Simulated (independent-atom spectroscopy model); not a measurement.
Simulated: angle-resolved photoelectron peak ratio of a uniform film on a substrate, with effective attenuation lengths from TPP-2M inelastic mean free paths (nominal band gaps) corrected for elastic scattering by the single-scattering albedo, Dirac-Hartree-Slater cross sections, magic-angle geometry in the dipole approximation. Angles are from the surface normal. Film Nb₂O₅ (4.41 g/cm³) on Si (2.33 g/cm³), photon energy 1486.7 eV, peaks O 1s (film) and Si 2s (substrate).

Attenuation lengths: 1.69 nm for the film peak in the film, 2.24 nm for the substrate peak in the film and 2.75 nm in the substrate.

Q: The model is R = R∞·[1 − exp(−d/(L_f cos θ))]/exp(−d/(L_s cos θ)), with L_f and L_s the lengths of the film and substrate peaks in the film, and R∞ = 1.869 the ratio of the two bulk signals. How thick is the film?

```
emission angle (°)  film/substrate ratio
                 0                 0.510
                10                 0.518
                20                 0.545
                30                 0.595
                40                 0.680
                45                 0.743
                50                 0.825
                55                 0.938
```

A: d = 0.43 nm. At normal emission 1 − exp(−d/L_f) = 0.225 and exp(−d/L_s) = 0.825, which gives R ≈ 0.510.
